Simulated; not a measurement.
Data:

Na$_{2}$Se:
```cif
data_Na2Se
_chemical_formula_sum 'Na2 Se1'
_space_group_name_H-M_alt 'P 1'
_space_group_IT_number 1
_cell_length_a 4.84246
_cell_length_b 4.84246
_cell_length_c 4.84246
_cell_angle_alpha 60.000
_cell_angle_beta 60.000
_cell_angle_gamma 60.000
loop_
_space_group_symop_operation_xyz
  'x, y, z'
loop_
_atom_site_label
_atom_site_type_symbol
_atom_site_fract_x
_atom_site_fract_y
_atom_site_fract_z
_atom_site_occupancy
Na1 Na 0.25000 0.25000 0.25000 1
Na2 Na 0.75000 0.75000 0.75000 1
Se1 Se 0.00000 0.00000 0.00000 1
```

This is the PBE-relaxed structure.

**Question.** All from PBE (plane waves, PAW), unless another level is named. Give the band gap.

**Answer.** 2.01 eV (direct).

**Question.** Next, the formation energy from the elements (no fitted shifts)?

**Answer.** -1.07 eV/atom.

**Question.** And the valence-band maximum?

**Answer.** at Γ.

Space group Fm-3m (anti-fluorite). The workflow started from a Materials Project entry (that database holds measured and hypothetical structures alike); the Crystallography Open Database files this formula in space group No. 225, but the cells were not matched. Its standing as an ambient phase is unchecked. The cell was relaxed with PBE under the symmetry of its start; whether a distortion lowers the energy is not shown. The references are the lowest solids computed at this level, not always the standard phases. Scalar-relativistic: spin–orbit coupling is off unless named, which matters more the heavier the elements.

Potentials: the later of the program's two PAW sets.
